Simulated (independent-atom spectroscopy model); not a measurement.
**X-ray reflectivity of CaF₂ / Si**

Calculated: specular X-ray reflectivity by Parratt recursion with Névot-Croce roughness and Henke factors; no beam divergence or background; θ is the grazing angle of incidence, not 2θ. Photon energy 8047.8 eV; layers from the top.

```csv
layer,density (g/cm³),thickness (nm),roughness of its top (nm)
CaF₂,2.8,1.96,0.29
Si,2.33,substrate,0.12
```

```
θ (°)  log₁₀ R
  0.1    -0.01
 0.15    -0.02
  0.2    -0.05
 0.25    -0.84
  0.3    -1.38
 0.35    -1.74
  0.4    -2.01
 0.45    -2.24
  0.5    -2.43
 0.55    -2.59
  0.6    -2.74
 0.65    -2.88
  0.7    -3.00
 0.75    -3.12
  0.8    -3.22
 0.85    -3.33
  0.9    -3.42
 0.95    -3.52
    1    -3.61
 1.05    -3.69
  1.1    -3.78
 1.15    -3.86
  1.2    -3.95
 1.25    -4.03
  1.3    -4.11
 1.35    -4.19
  1.4    -4.27
 1.45    -4.36
  1.5    -4.44
 1.55    -4.52
  1.6    -4.60
 1.65    -4.69
  1.7    -4.77
 1.75    -4.85
  1.8    -4.94
 1.85    -5.02
  1.9    -5.11
 1.95    -5.19
    2    -5.28
 2.05    -5.36
```

The reflectivity stays below one half from 0.25° on. Away from its ends the grid shows no minima deeper than 0.02 in log₁₀ R, and log₁₀ R is -5.4 at 2.05°.
